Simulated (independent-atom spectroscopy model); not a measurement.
Electron backscattering and penetration of K₆MnSe₄

Material: K₆MnSe₄, density 2.773 g/cm³ (from a DFT-relaxed cell). Monte Carlo simulation with 6000 electron tracks, free-atom Dirac elastic cross sections and the Joy-Luo stopping power; no straggling, secondaries or channelling.

Beam tilt 0° from the normal.

```csv
beam (keV),backscatter coefficient,mean exit energy / beam energy,depth holding 99 % of tracks (nm),median deposition depth (nm),radius holding 90 % of exits (nm)
2,0.28,0.69,90,28,42
5,0.29,0.68,350,110,180
10,0.29,0.68,1000,340,600
```

Run: 0.70 s of CPU time on 1 thread of Intel(R) Xeon(R) Processor @ 2.60GHz (shared host), peak memory 0.87 GiB.
